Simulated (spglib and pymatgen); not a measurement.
# LaSb in Fm-3m

Space group Fm-3m (No. 225); a = b = c = 6.562 Å, α = β = γ = 90.00°

```json
[
 {"atom": "La", "site": "4a", "symmetry": "m-3m", "x": "0.0000", "y": "0.0000", "z": "0.0000"},
 {"atom": "Sb", "site": "4b", "symmetry": "m-3m", "x": "0.5000", "y": "0.5000", "z": "0.5000"}
]
```

Task: Describe the stacking of atomic layers parallel to (110) and the surface mesh of an ideal cut.

Result: Surface mesh 4.640 Å × 6.562 Å, angle 90.0°, area 30.45 Å². The stacking repeats (up to a lateral shift) every 2.320 Å. Layers (atoms within 0.1 Å grouped), per mesh:

```csv
layer,height (Å),atoms,gap to next (Å)
1,0.00,La Sb,2.32
```

Structure: Materials Project mp-1065, relaxed with DFT. Analysis: spglib and pymatgen, 0.01 Å.
